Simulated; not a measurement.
## fluorite-structured PaF₂

Method: PBE+U (U_eff = 2 eV on Pa 5f), scalar-relativistic; collinear spin; PAW, 420 eV, 8×8×8 k-mesh, Gaussian smearing of 0.05 eV; PAW files: the program's generated set soft_2.

```xyz
3
Lattice="0.0000 3.0003 3.0003 3.0003 0.0000 3.0003 3.0003 3.0003 0.0000" Properties=species:S:1:pos:R:3 pbc="T T T"
Pa    0.0000    0.0000    0.0000
F     1.5001    1.5001    1.5001
F     4.5004    4.5004    4.5004
```

The cell came from substitution into a structure type; whether the compound takes it is for experiment to say.

Magnetic state: ferromagnetic, site spin moments Pa 1.81; F 0.08 μB.

The pressure at this geometry is -0.9 GPa.

Which orbitals carry the states at the Fermi level, and how many states are there?

Within 0.1 eV of it: Pa 6d 37 %, Pa 7s 28 %, Pa 5f 23 % (shares among the projected shells). The density of states at the Fermi level is about 0.33 states/eV per cell, averaged over 0.3 eV.

Density of states (tetrahedra, averaged over 0.5 eV; states/eV per cell of 3 atoms; energy in eV from the Fermi level; projections on Löwdin-orthogonalised atomic orbitals, summed over sites):

```csv
E,total,Pa 5f up,F 2p,Pa 6d up,Pa 6d down,Pa 7s
-7.60,6.8,0.0,6.5,0.0,0.1,0.0
-7.10,0.0,0.0,0.0,0.0,0.0,0.0
-6.60,0.0,0.0,0.0,0.0,0.0,0.0
-6.10,0.0,0.0,0.0,0.0,0.0,0.0
-5.60,0.0,0.0,0.0,0.0,0.0,0.0
-5.10,0.0,0.0,0.0,0.0,0.0,0.0
-4.60,0.0,0.0,0.0,0.0,0.0,0.0
-4.10,0.0,0.0,0.0,0.0,0.0,0.0
-3.60,0.0,0.0,0.0,0.0,0.0,0.0
-3.10,0.0,0.0,0.0,0.0,0.0,0.0
-2.60,0.0,0.0,0.0,0.0,0.0,0.0
-2.10,0.0,0.0,0.0,0.0,0.0,0.0
-1.60,0.0,0.0,0.0,0.0,0.0,0.0
-1.10,0.5,0.3,0.0,0.2,0.0,0.1
-0.60,4.9,3.7,0.2,0.8,0.0,0.1
-0.10,0.6,0.1,0.0,0.2,0.0,0.1
0.40,0.9,0.0,0.1,0.0,0.6,0.1
0.90,1.8,0.1,0.1,0.6,0.6,0.2
1.40,4.4,2.2,0.1,1.6,0.1,0.2
1.90,7.4,4.5,0.1,1.1,0.9,0.2
2.40,8.6,2.0,0.1,0.7,1.7,0.2
```

With a Hubbard U or exact exchange the result depends on the state in which the open shell ends, and a lower one can't be excluded. For elements this heavy, spin–orbit coupling would shift levels and gaps; it isn't included here. The order of the orbitals lowers the symmetry, along an axis that is one of several equivalent ones. Site moments are of spin, integrated over atomic spheres.

Timing: of two timed runs behind this (inputs of 3 atoms), the shorter took 15 s of wall time and the longer 50 s, on 2 threads (processor not recorded). Of these: PBE+U single point, 15 s. Launch command: `dft run input.yaml --threads 2 --pin off --max-ram 3072MiB --backend cpu --events-out ev --progress --plain --runs-dir out`. The program was a development build.
